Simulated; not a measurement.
An unnamed-code run. Input:

Unnamed-code input:
```yaml
crystal:
  lattice:
    - [3.1686503123, 0.0, 0.0]
    - [-1.5843251561, 2.7441316661, 0.0]
    - [0.0, 0.0, 5.1498265672]
  atoms:
    - { symbol: Hg, position: [0.6666666667, 0.3333333333, 0.75] }
    - { symbol: Hg, position: [0.3333333333, 0.6666666667, 0.25] }
kpoints:
  mp_grid: { grid: [15, 15, 8] }
basis: { xc_grid: 2 }
hamiltonian:
  xc: lda
  pseudopotentials: { kind: paw }
scf:
  occupations: { method: gaussian, width: 0.1 }
relax:
  f_tol: 0.01
  max_steps: 60
  cell: { stress_tol: 0.008 }
output: { eigenvalues: true }
```

Output (shortened):

```
Relaxation: its limit of steps is 60 (relax.max_steps)
Pseudopotentials: kind: paw
Pseudopotential: Hg, paw, valence charge 20
Functional definition: SPW92
Crystal: 2 atoms, lattice volume = 44.779 Å³
Basis set: ecut = 420 eV, 881 PW (Γ), exchange–correlation on 48×48×72 points (8 copies of the dense FFT grid, shifted against one another)
Bands: 24, of which v1, the nominal top of the filled ones, is band 20 counted from 1 (19 counted from 0)
Symmetry: 24 space group operations
Space group: P63/mmc (ITA 194), of the structure as read, at distance tolerance 3.6e-5 Å
k-points: 135 of 1800
PAW frozen core: Hg, regenerated for the run's functional, and the local potential with it
Initial wavefunctions: pseudopotential atomic-orbital guess
Eigensolver: davidson
Functional: x = slater, c = lda
all-band conjugate gradients solve this SCF's bands
SCF 1 converged in 6 iterations: F = -27044.799442 eV  dr2 = 1.65e-8
relax step   1: F+E_penalty+E_count = -27044.79944231 eV  Δ(F+E_penalty+E_count) = +0.000e0 eV  max|allowed force component| = 2.515e-17 eV/Å  Δτ_max = 0.0000 Å  P = -0.670 GPa  Ω = 44.779 Å³  (6 SCF iters, dr2 threshold 1.00e-7 eV, accepted)
density extrapolation: transplant  |δρ|_rms = 1.570e-2 e/Å³  SAD shift = 2.271e-2 e/Å³
Crystal: 2 atoms, lattice volume = 44.110 Å³
Basis set: ecut = 420 eV, 845 PW (Γ), exchange–correlation on 48×48×72 points (8 copies of the dense FFT grid, shifted against one another)
Initial density: handed on by an earlier stage of this run
Initial wavefunctions: those handed on with the density
SCF 2 converged in 4 iterations: F = -27044.801409 eV  dr2 = 1.65e-7
relax step   2: F+E_penalty+E_count = -27044.80140949 eV  Δ(F+E_penalty+E_count) = -1.967e-3 eV  max|allowed force component| = 2.429e-17 eV/Å  Δτ_max = 0.0000 Å  P = -0.007 GPa  Ω = 44.110 Å³  energy of the carried Pulay correction = +1.578e-4 eV  (4 SCF …
density extrapolation: transplant  |δρ|_rms = 1.620e-2 e/Å³  SAD shift = 6.556e-3 e/Å³
Crystal: 2 atoms, lattice volume = 44.044 Å³
SCF 3 converged in 4 iterations: F = -27044.801696 eV  dr2 = 1.19e-8
relax step   3: F+E_penalty+E_count = -27044.80169600 eV  Δ(F+E_penalty+E_count) = -2.865e-4 eV  max|allowed force component| = 2.602e-17 eV/Å  Δτ_max = 0.0000 Å  P = +0.083 GPa  Ω = 44.044 Å³  energy of the carried Pulay correction = +1.732e-4 eV  (4 SCF …
density extrapolation: transplant  |δρ|_rms = 1.624e-2 e/Å³  SAD shift = 2.250e-2 e/Å³
Crystal: 2 atoms, lattice volume = 44.063 Å³
Basis set: ecut = 420 eV, 857 PW (Γ), exchange–correlation on 48×48×72 points (8 copies of the dense FFT grid, shifted against one another)
SCF 4 converged in 4 iterations: F = -27044.802041 eV  dr2 = 1.36e-8
relax step   4: F+E_penalty+E_count = -27044.80204068 eV  Δ(F+E_penalty+E_count) = -3.447e-4 eV  max|allowed force component| = 1.099e-17 eV/Å  Δτ_max = 0.0000 Å  P = +0.168 GPa  Ω = 44.063 Å³  energy of the carried Pulay correction = +1.674e-4 eV  (4 SCF …
density extrapolation: transplant  |δρ|_rms = 1.620e-2 e/Å³  SAD shift = 5.087e-3 e/Å³
Crystal: 2 atoms, lattice volume = 44.194 Å³
SCF 5 converged in 4 iterations: F = -27044.802104 eV  dr2 = 7.54e-9
relax step   5: F+E_penalty+E_count = -27044.80210448 eV  Δ(F+E_penalty+E_count) = -6.380e-5 eV  max|allowed force component| = 3.397e-17 eV/Å  Δτ_max = 0.0000 Å  P = +0.009 GPa  Ω = 44.194 Å³  energy of the carried Pulay correction = +1.361e-4 eV  (4 SCF …
density extrapolation: transplant  |δρ|_rms = 1.611e-2 e/Å³  SAD shift = 1.060e-3 e/Å³
Crystal: 2 atoms, lattice volume = 44.198 Å³
SCF 6 converged in 4 iterations: F = -27044.802106 eV  dr2 = 1.24e-10
relax step   6: F+E_penalty+E_count = -27044.80210572 eV  Δ(F+E_penalty+E_count) = -1.237e-6 eV  max|allowed force component| = 8.095e-18 eV/Å  Δτ_max = 0.0000 Å  P =  0.000 GPa  Ω = 44.198 Å³  energy of the carried Pulay correction = +1.354e-4 eV  (4 SCF …
Crystal: 2 atoms, lattice volume = 44.198 Å³
Initial wavefunctions: pseudopotential atomic-orbital guess (no wavefunctions were taken with the density)
SCF 7 converged in 6 iterations: F = -27044.801961 eV  dr2 = 1.05e-13
relax step   7: F+E_penalty+E_count = -27044.80196145 eV  Δ(F+E_penalty+E_count) = +1.443e-4 eV  max|allowed force component| = 7.517e-18 eV/Å  Δτ_max = 0.0000 Å  P = +0.001 GPa  Ω = 44.198 Å³  stress off target by 4.80e-3 GPa  SCF on the basis re-selected at …
SCF converged after 6 iterations
Stability not checked: this state was not tested for a lower state beside it, because too few of the mixer's solves of this state at the end of the SCF gave a …
Free energy (F): -27044.801961 eV
Harris-Foulkes:  -27044.801961 eV  (|F-HF|=3.64e-12)
Internal energy: -27044.798033 eV  (E = F + TS)
E sigma→0 (E₀):  -27044.799997 eV
Entropy (-TS):   -0.003929 eV (-1.964 meV/atom)
Fermi energy:    15.638789 eV
--- Per-component energies (eV) ---
  E_band       = -740.005974
  E_kinetic    = 1210.590444
  E_local      = -4790.776287  (includes V_loc(G=0)·N_el)
  E_nonlocal   = 160.340756
  E_hartree    = 2051.142098
  E_xc         = -439.112288
  E_vxc        = -525.539072  (∫ρ·V_xc dr)
  E_paw        = -19310.835784  (= ΣΔE_a)
  E_vpaw       = -896.907724  (= ΣTr[D̂ρ^β])
  E_aug_tail   = 0.001697  (compensation charges beyond the density's cutoff)
  E_ewald      = -5927.300854
  E_core_change = 1.152185  (= ΣΔE_core)
  E_smearing   = -0.003929  (= −TS)
  E_closure    = 0.000000  (closes the sum)
  Σ components = -27044.801961   (vs F -27044.801961, Δ=0.00e0)
--- Forces (eV/Å), atoms counted from 1 ---
  atom   1  Hg     0.00000000     0.00000000     0.00000000
  atom   2  Hg     0.00000000     0.00000000     0.00000000
  max |Σ_I F_I| component: 1.16e-18 eV/Å
--- Stress (GPa, compression-positive) ---
       -0.000644       0.000000       0.000000
        0.000000      -0.000644       0.000000
        0.000000       0.000000       0.004802
  P = ⅓ Tr σ = 0.0012 GPa (0.012 kbar)
  The stress holds the Pulay correction. Without it, at fixed plane waves, as pw.x and ABINIT print it: P = -0.0369 GPa
  The stress includes an estimate of the error left by incomplete SCF convergence (largest component 0.0000 GPa).
--- Band table (eV; the first three rows and the last of 135) ---
  k-point 0: bands = ["-99.2485", "-99.2466", "-47.5685", "-47.5243", "-47.5243", "-47.5147", "-47.5147", "-47.5146", "6.1367", "7.4733", "8.7002", "8.7002", "8.7014", "8.8749", "8.8749", "9.0252", "9.0252", "9.8866", "9.8866", "14.0140", "14.6396", …
  k-point 1: bands = ["-99.2485", "-99.2467", "-47.5665", "-47.5239", "-47.5239", "-47.5167", "-47.5150", "-47.5150", "6.2494", "7.4937", "8.6591", "8.6591", "8.6818", "8.8467", "8.8467", "9.1069", "9.1069", "9.8772", "9.8772", "12.5427", "16.3183", …
  k-point 2: bands = ["-99.2482", "-99.2469", "-47.5606", "-47.5229", "-47.5229", "-47.5225", "-47.5161", "-47.5161", "6.5742", "7.5429", "8.6054", "8.6054", "8.6414", "8.7756", "8.7756", "9.2759", "9.2759", "9.8401", "9.8401", "11.0312", "18.4569", …
  k-point 134: bands = ["-99.2465", "-99.2465", "-47.5558", "-47.5558", "-47.5424", "-47.5424", "-47.5246", "-47.5246", "8.0144", "8.0144", "8.5375", "8.5375", "8.9019", "8.9019", "9.1938", "9.1938", "9.9016", "9.9016", "15.6072", "15.6072", "17.0865", …
  band table: 24 of 24 bands, residual norms ≤ 1.0e-3 eV
--- Relaxed structure (6 steps of the walk, 6 accepted, 1 SCFs on fresh bases) ---
  F+E_penalty+E_count = -27044.80196145 eV   max|allowed force component| = 7.517e-18 eV/Å   (the final SCF, on the basis selected at the relaxed cell)
to start a new deck from the relaxed geometry:
  cell:  # Å, volume = 44.1977 Å³
    - [3.1801018558541716, -2.8971816182810598e-11, 0.0]
    - [-1.5900509279019952, 2.754048993806237, 0.0]
    - [0.0, 0.0, 5.046463419200798]
  atoms:
    - { symbol: Hg, position: [0.6666666666666667, 0.3333333333333333, 0.75] }
    - { symbol: Hg, position: [0.33333333333333337, 0.6666666666666666, 0.25000000000000006] }
```

Cost: very roughly 40 core-seconds on shared cores.

Space group P6_3/mmc (hcp (Mg type)). The first step of the workflow began from a Materials Project structure, measured or hypothetical; the Crystallography Open Database copy checked does not list it. It is not the usual solid phase (space group No. 166). The cell was relaxed with LDA under the symmetry of its start; whether a distortion lowers the energy is not shown. The substance is a gas or liquid at ambient conditions. Spin–orbit coupling is left out wherever it is not named.

Potentials: the later of the program's two PAW sets.

The unnamed code is a plane-wave DFT program.
